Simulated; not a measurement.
From formation energies to a reaction energy: LaScF2

Theory: DFT PBE, scalar-relativistic, plane waves, PAW. Settings: cutoff 420 eV, Γ-centred meshes spaced at most about 0.3 Å⁻¹, and about 0.25 Å⁻¹ or finer for metals (2π included), Gaussian smearing. No spin polarisation.

The zero of energy is the elements' standard structures at the same level (F₂ as a molecule); no fitted shifts are applied.

Temperature and zero-point effects are left out.

A trial structure of LaScF2 (reached from: random cell; relaxed: space group P4/mmm (No. 123), a = 3.398 Å, c = 6.559 Å) has a formation energy of -2.305 eV/atom. At its composition the lowest mixture among the elements and 2 reference phases computed alike (others may be missing) consists of these:

| phase | source | ΔE_f (eV/atom) |
| --- | --- | --- |
| La (solid) | element | 0.000 |
| Sc (solid) | element | 0.000 |
| LaF3 (P-3c1) | Materials Project | -4.139 |

Question: Write the balanced decomposition and find its energy per atom, per formula unit and per mole of formula units.

Answer: Balancing La, Sc and F gives 3 LaScF2 → La + 3 Sc + 2 LaF3. The left side holds 12 atoms, and the products take 1/12 (La), 3/12 (Sc) and 8/12 (LaF3) of them. The mixture therefore lies at 1/12 × (0.000) + 3/12 × (0.000) + 8/12 × (-4.139) = -2.759 eV/atom. The reaction energy is -2.759 − (-2.305) = -0.454 eV/atom. Times 4 atoms that is -1.816 eV per LaScF2, and times 96.485 it is -175 kJ per mole of LaScF2. Decomposition is downhill, so the trial structure is unstable against this mixture.
